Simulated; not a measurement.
Values for one crystal, relaxed and computed with r²SCAN (plane waves, PAW); other levels are named.

| Item | Value |
|---|---|
| Volume per atom | 19.79 Å³ |
| Electronic character | metallic (no gap) |
| Density of states at the Fermi level | 0.20 states/eV per atom (mean over ±0.08 eV) |
| Formation energy from the elements (no fitted shifts) | -0.70 eV/atom |
| Bulk modulus (Birch–Murnaghan fit) | 66.1 GPa |
| Elastic constants (relaxed ions, GPa) | C11 = 66.5, C12 = 66.2, C44 = -47.3 |
| Gap with spin–orbit coupling | none (metallic) |

Question: Which of these materials gives this?
(A) SnO, zinc blende
(B) Ca2CuO3, Immm (Ca on 4j, Cu on 2d, O on 2a, O on 4j)
(C) SnSe, rock salt
(D) Ti2O, anti-CdI2 type

Answer: A, SnO, zinc blende

Space group F-43m (zinc blende). The start of the workflow was typed in or built on a structure type; neither database checked (COD, Materials Project) lists it. It is not the phase usual at ambient conditions (space group No. 129). The cell was relaxed with r²SCAN under the symmetry of its start. At this level the phase is mechanically unstable. The volume moved by 18 % from the start of the relaxation. As this level gives no gap, shear constants depend on the k-mesh and smearing (Fermi–Dirac, 0.1 eV here). The references are the lowest solids computed at this level, not always the standard phases (solids in place of the gases). Spin–orbit coupling is left out wherever it is not named.

Potentials: the later of the program's two PAW sets.
